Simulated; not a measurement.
# SrBeCl, settings compared

Input:

```yaml
crystal:
  lattice:
    - [4.087531, 0.0, 0.0]
    - [0.0, 4.087531, 0.0]
    - [0.0, 0.0, 6.931378]
  atoms:
    - { symbol: Sr, position: [0.25, 0.25, 0.204] }
    - { symbol: Sr, position: [0.75, 0.75, 0.796] }
    - { symbol: Cl, position: [0.25, 0.25, 0.6478] }
    - { symbol: Cl, position: [0.75, 0.75, 0.3522] }
    - { symbol: Be, position: [0.75, 0.25, 0.0] }
    - { symbol: Be, position: [0.25, 0.75, 0.0] }
  symmetry: { tolerance: 0.0003 }
kpoints:
  mp_grid: { grid: [5, 5, 3], shift: [0, 0, 0] }
magnetization:
  spin_polarized: false
scf:
  occupations: { method: fermi_dirac }
hamiltonian:
  pseudopotentials: { kind: paw }
  xc: lda
basis:
  ecutwfc: 420
output:
  forces: true
  stress: true
  eigenvalues: true
```

Run with:

```bash
dft run input.yaml --threads 1 --pin off --max-ram 2560MiB --backend cpu --events-out ev --progress --plain --runs-dir out
```

Origin of the cell: a known structure type with other elements, at an estimated volume, so it need not be a known compound.

The smearing width isn't typed, so it takes its default of 0.1 eV.

Output of this run (shortened):

```
SCF iter   1: F=—  HF=-9152.664204 eV  Δρ=7.08e-3  dr2=7.30e-2
SCF iter   2: F=—  HF=-9152.648287 eV  Δρ=3.74e-3  dr2=2.29e-2
SCF iter   3: F=—  HF=-9152.640899 eV  Δρ=7.79e-4  dr2=1.64e-3
SCF iter   4: F=—  HF=-9152.640532 eV  Δρ=2.24e-4  dr2=1.92e-4
SCF iter   5: F=—  HF=-9152.640502 eV  Δρ=6.36e-5  dr2=2.86e-5
SCF iter   6: F=—  HF=-9152.640494 eV  Δρ=2.39e-5  dr2=2.35e-6
SCF iter   7: F=—  HF=-9152.640494 eV  Δρ=6.91e-6  dr2=1.03e-7
SCF iter   8: F=-9152.640494 eV  HF=-9152.640494 eV  Δρ=1.63e-6  dr2=3.32e-9
SCF 1 converged in 8 iterations: F = -9152.640494 eV  dr2 = 3.32e-9
SCF converged after 8 iterations
Free energy (F): -9152.640494 eV
Harris-Foulkes:  -9152.640494 eV  (|F-HF|=7.69e-10)
Internal energy: -9152.524759 eV  (E = F + TS)
E sigma→0 (E₀):  -9152.582627 eV
Entropy (-TS):   -0.115735 eV (-19.289 meV/atom)
Fermi energy:    8.199741 eV
--- Per-component energies (eV) ---
  E_band       = -161.055621
  E_kinetic    = 863.643461
  E_local      = -1621.519362  (includes V_loc(G=0)·N_el)
  E_nonlocal   = 488.154100
  E_hartree    = 403.590292
  E_xc         = -597.078964
  E_vxc        = -611.991614  (∫ρ·V_xc dr)
  E_paw        = -6555.584163  (= ΣΔE_a)
  E_vpaw       = -86.523618  (= ΣTr[D̂ρ^β])
  E_aug_tail   = 0.000196  (compensation charges beyond the density's cutoff)
  E_ewald      = -2134.760147
  E_core_change = 1.029829  (= ΣΔE_core)
  E_smearing   = -0.115735  (= −TS)
  Σ components = -9152.640494   (vs F -9152.640494, Δ=0.00e0)
--- Forces (eV/Å), atoms counted from 1 ---
  atom   1  Sr     0.000000     0.000000     5.683620
  atom   2  Sr     0.000000     0.000000    -5.683620
  atom   3  Cl     0.000000     0.000000    -0.197475
  atom   4  Cl     0.000000     0.000000     0.197475
  atom   5  Be     0.000000     0.000000    -0.000000
  atom   6  Be     0.000000     0.000000     0.000000
  max |Σ_I F_I| component: 0.00e0 eV/Å
--- Stress (GPa, compression-positive) ---
       10.214788       0.000000       0.000000
        0.000000      10.214788       0.000000
        0.000000       0.000000      21.540882
  P = ⅓ Tr σ = 13.9902 GPa (139.902 kbar)
```

The same input was run again with these changes:

1. `scf.occupations.method` fermi_dirac → cold; `scf.occupations.width` default → 0.05; `kpoints.mp_grid.grid` [5, 5, 3] → [2, 2, 2]
2. `scf.convergence.dr2_threshold` default → 1.0e-08; `scf.mixing.algorithm` default → anderson; `scf.mixing.beta` default → 0.5; `scf.mixing.ndim` default → 4; `scf.mixing.preconditioner` default → none
3. `scf.occupations.method` fermi_dirac → gaussian; `scf.occupations.width` default → 0.001; `basis.xc_grid` default → 2
4. `magnetization.spin_polarized` false → [1, 2]; `scf.max_iter` default → 50; typed moments: none

| run | end | SCF iterations | P (GPa) | max force component (eV/Å) | moment (μB) | ΔE(σ→0) (meV/atom) |
| --- | --- | --- | --- | --- | --- | --- |
| base | converged | 8 | 13.99 | 5.684 | – | 0 |
| 1 | converged | 8 | 12.68 | 5.755 | – | -42.52 |
| 2 | converged | 8 | 13.99 | 5.684 | – | 0.00 |
| 3 | converged | 6 | 14.03 | 5.653 | – | 3.15 |
| 4 | input refused | 0 | – | – | – | – |

Energies are compared only where functional, datasets, charge and starting cell are the same.

Not properties of the system: run 1 (too coarse or loose: `kpoints.mp_grid.grid` = [2, 2, 2]).


Time of the base run: 2.2 s on 1 thread of Arm Neoverse V2, with other jobs on the host, peak memory 0.32 GiB, from the program's own first density.
